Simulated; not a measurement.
**Bi as a free-standing sheet: computed properties**

Bi:
```
CELL_PARAMETERS angstrom
      6.74489     0.00000     0.00000
      0.00000     6.74489     0.00000
      0.00000     0.00000    30.00000
ATOMIC_POSITIONS crystal
  Bi 0.72292 0.50000 0.53484
  Bi 0.27708 0.50000 0.53484
  Bi 0.50000 0.72292 0.46516
  Bi 0.50000 0.27708 0.46516
```
The layer is periodic in x and y and isolated along z.

Method: plane-wave PAW r²SCAN+D4. Lattice and atoms are relaxed at this level; other levels are named.

**Structure**

```yaml
In-plane lattice: a = 6.745 Å
distance_between_the_outermost_nuclei: 2.09 Å
```

**Electronic structure**

```yaml
band_gap: 1.57 eV (indirect)
valence_band_maximum: at M
conduction_band_minimum: at X
Ionisation potential (Kohn–Sham): 4.63 eV
Electron affinity (Kohn–Sham): 3.05 eV
Electron effective mass, in the valley at X: 7.7 along x, 0.076 along y (mₑ)
Hole effective mass, in the valley at M: 0.22 mₑ
```

Space group P-4m2. The layer was typed in or built on a layer type; whether it exists free-standing was not checked. The cell was relaxed with r²SCAN+D4 under the symmetry of its start; its stability against distortions is not shown here. Spin–orbit coupling is left out wherever it is not named.

Potentials: the later of the program's two PAW sets.
